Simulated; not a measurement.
PaIr2As2 in the ThCr2Si2-type structure

The computed numbers are results of PBE, scalar-relativistic (collinear spin) in a plane-wave PAW code at 420 eV, Γ-centred 10×10×10 mesh, 0.05 eV Gaussian smearing; PAW files: the program's generated set soft_2.

```
Pa Ir As
1.0
    -2.00538    2.00538    5.61858
     2.00538   -2.00538    5.61858
     2.00538    2.00538   -5.61858
Pa Ir As
1 2 2
Direct
  0.00000 0.00000 0.00000
  0.75000 0.25000 0.50000
  0.25000 0.75000 0.50000
  0.38225 0.38225 0.00000
  0.61775 0.61775 0.00000
```

The structure was built from a prototype; whether the compound forms in it isn't claimed.

Magnetic state: non-magnetic, site spin moments none.

The run above is the reference. The same cell was run again with other input settings; several of them aren't fit for production, so the rows show the settings' effect and aren't properties of the material.

| keys changed | outcome | ΔE (meV/atom) | P (GPa) | gap on the mesh (eV) | cell moment (μB) | largest force component (eV/Å) | SCF iterations | rough core-seconds | new warnings |
| --- | --- | --- | --- | --- | --- | --- | --- | --- | --- |
| none (reference) | converged | 0.0 | 0.0 | metal | 0.00 | 0.007 | – | – | – |
| hamiltonian.dispersion: "d3bj" | converged | – | -5.5 | metal | 0.00 | 0.015 | 13 | 140 | – |
| accuracy: "low"; kpoints.mp_grid.grid: [10, 10, 10] → [5, 5, 5] | converged | 2.1 | 0.0 | metal | 0.00 | 0.071 | 14 | 40 | – |
| hamiltonian.pseudopotentials: {"kind": "nc"} | converged | – | -6.9 | metal | 0.00 | 0.008 | 16 | 170 | cutoff below recommended |
| accuracy: "low" | converged | 0.0 | 0.0 | metal | 0.00 | 0.007 | 13 | 150 | – |

ΔE is the energy with the smearing extrapolated to zero. It is left out where the change alters the Hamiltonian or the spin treatment. The varied runs start from atomic densities (corrected by the program's trained start where that serves), with the default search for lower states unless a row changes it.

(1) What happens with these changes: basis.ecutwfc: 420 → "550 eV"?

Answer:

(1) outcome converged, ΔE (meV/atom) -1.7, P (GPa) 0.0, gap on the mesh (eV) metal, cell moment (μB) 0.00, largest force component (eV/Å) 0.007, SCF iterations 13, rough core-seconds 280.

Other pseudopotential files need their own cutoff; where it is too low, pressure and moments show the cutoff and not the files.

The pair part of a dispersion correction pulls inward (a three-body part mostly pushes out), and in metals and ionic crystals with large ions it often overbinds.

4 further runs (cut off, refused for memory, with changed atoms or starts, or in doubt) are left out.

Of the reference: Scalar-relativistic only: spin–orbit splittings of the heavy atoms' levels are missing.

Hardware used for the timed runs behind this: 4 threads of Arm Neoverse N1. The hosts were shared with other jobs. The program was a development build.
